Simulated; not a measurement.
Structure search for TbSbO3

All numbers below come from an electronic-structure code, DFT PBE, scalar-relativistic, plane waves, PAW, and for the lanthanide a 4f-in-core norm-conserving potential. Settings: cutoff 690 eV, Γ-centred meshes spaced at most about 0.3 Å⁻¹, and about 0.25 Å⁻¹ or finer for metals (2π included), Gaussian smearing. No spin polarisation.

Formation energies are uncorrected and refer to the elements' standard structures at the same level (O₂ as a molecule).

Temperature and zero-point effects are left out. Larger cells and other orderings weren't all tried, so the list isn't exhaustive. Spin–orbit coupling, which can matter for Sb, is left out.

Invented guesses were relaxed alike, and ends that match in structure were merged. ΔE counts from the first row. Coordination counts O atoms around Sb and Tb (those within 1.25 times the shortest such distance or 1.15 times the sum of covalent radii, 1.27 where that leaves under three; a plus sign parts nearer from farther groups; the shortest distance is added where it exceeds 1.18 times the sum of covalent radii). The ends were matched against large subsets of the Crystallography Open Database and the Materials Project, so a missing match doesn't prove that a structure is unreported.

```json
{"#": "1", "reached from": "Ca3BiP type (Pm-3m)", "type and space group": "cubic perovskite, Pm-3m (No. 221)", "atoms": "5", "Å³/atom": "16.5", "coordination": "Tb 6, Sb 12 from 3.1 Å", "ΔE (meV/atom)": "0", "gap on mesh (eV)": "0.00", "in databases": "no match"}
{"#": "2", "reached from": "random cell", "type and space group": "cubic perovskite, Pm-3m (No. 221)", "atoms": "5", "Å³/atom": "15.4", "coordination": "Tb 12, Sb 6", "ΔE (meV/atom)": "19", "gap on mesh (eV)": "0.00", "in databases": "no match"}
{"#": "3", "reached from": "random cell", "type and space group": "P4/mmm (No. 123)", "atoms": "5", "Å³/atom": "17.8", "coordination": "Tb 2+8, Sb 4", "ΔE (meV/atom)": "535", "gap on mesh (eV)": "0.00", "in databases": "no match"}
{"#": "4", "reached from": "random cell", "type and space group": "P6/mmm (No. 191)", "atoms": "5", "Å³/atom": "20.9", "coordination": "Tb 12 from 3.7 Å, Sb 6", "ΔE (meV/atom)": "1883", "gap on mesh (eV)": "0.00", "in databases": "no match"}
```

The lowest: Space group Pm-3m (No. 221), cubic, a = 4.352 Å. Around Tb lie 6 O at 2.18 Å; around Sb lie 12 O at 3.08 Å (long against the sum of covalent radii); O is surrounded by 2 Tb at 2.18 Å, 4 Sb at 3.08 Å and 8 O at 3.08 Å. Its energy over the elements is −1.47 eV/atom. It lies below the elements, which doesn't yet make it stable against other compounds or structures. An observed structure of this formula, if there is one, may be missing.

```
Tb Sb O
1.0
     4.35204    0.00000    0.00000
     0.00000    4.35204    0.00000
     0.00000    0.00000    4.35204
Tb Sb O
1 1 3
Direct
  0.50000 0.50000 0.50000
  0.00000 0.00000 0.00000
  0.00000 0.50000 0.50000
  0.50000 0.00000 0.50000
  0.50000 0.50000 0.00000
```

The second: Space group Pm-3m (No. 221), cubic, a = 4.250 Å. Tb has 12 O at 3.01 Å; around Sb lie 6 O at 2.13 Å; around O lie 2 Sb at 2.13 Å, 4 Tb at 3.01 Å and 8 O at 3.01 Å. Counting O atoms around Sb and Tb, the first has Tb 6, Sb 12 from 3.1 Å and the second has Tb 12, Sb 6. Cells relaxed within their symmetry can be saddle points.

```yaml
crystal:
  lattice:
    - [4.25032, 0.00000, 0.00000]
    - [0.00000, 4.25032, 0.00000]
    - [0.00000, 0.00000, 4.25032]
  atoms:
    - { symbol: Tb, position: [0.50000, 0.50000, 0.50000] }
    - { symbol: Sb, position: [0.00000, 0.00000, 0.00000] }
    - { symbol: O, position: [0.50000, 0.00000, 0.00000] }
    - { symbol: O, position: [0.00000, 0.50000, 0.00000] }
    - { symbol: O, position: [0.00000, 0.00000, 0.50000] }
```

Some candidate types were left out of the draw beforehand, so a known form may be missing.

The lanthanide is trivalent by construction, without f bands, f moments or other valences. The reference runs of the other elements, and any phases without the lanthanide, used 420 eV, which shifts energies against them by under 10 meV/atom. The lanthanide's reference is the lowest of its hcp, dhcp and fcc cells.
